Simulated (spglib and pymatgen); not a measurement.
Space group P-3m1 (No. 164); a = b = 4.4372 Å, c = 7.6148 Å, α = β = 90.00°, γ = 120.00°

| atom | site | symmetry | x | y | z |
|---|---|---|---|---|---|
| Ba | 1a | -3m. | 0.0000 | 0.0000 | 0.0000 |
| Cd | 2d | 3m. | 0.6667 | 0.3333 | 0.3697 |
| P | 2d | 3m. | 0.3333 | 0.6667 | 0.2684 |

### Question
List all atoms of the conventional cell.

### Answer
5 atoms, in fractional coordinates:

```
atom       x       y       z
----  ------  ------  ------
Ba    0.0000  0.0000  0.0000
Cd    0.3333  0.6667  0.6303
Cd    0.6667  0.3333  0.3697
P     0.3333  0.6667  0.2684
P     0.6667  0.3333  0.7316
```

Structure: Materials Project mp-8279, relaxed with DFT. Analysis: spglib and pymatgen, 0.01 Å.
